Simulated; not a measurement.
**Question.** Each is relaxed and computed with r²SCAN in a plane-wave PAW code. Which is the only metal?
A. GaSb, zinc blende
B. GaN, zinc blende
C. As2O3, P2_1/c (Pearson symbol mP20)
D. GaAs, P4/mmm (Ga on 1b, As on 1a)

**Answer.** D, GaAs, P4/mmm (Ga on 1b, As on 1a). GaAs: metal; GaN: gap 2.17 eV (direct); GaSb: gap 0.42 eV (direct); As2O3: gap 4.35 eV (indirect). Not the usual ambient phase: GaN, zinc blende (the usual one is wurtzite); GaAs, P4/mmm (Ga on 1b, As on 1a). Standing as an ambient phase not checked: As2O3, P2_1/c (Pearson symbol mP20). Weakly bound layers, chains or molecules computed without a dispersion correction, so cells and soft constants are ill determined: As2O3, P2_1/c (Pearson symbol mP20). All cells were relaxed under the symmetry of their starts (and spin orders); stability against distortions was not tested throughout. Scalar-relativistic: spin–orbit coupling is off unless named, which matters more the heavier the elements.

Potentials: the earlier of the program's two PAW sets. The files were generated under PBE; for other functionals the program regenerates the frozen cores, and for LDA and PBEsol the local potential too.
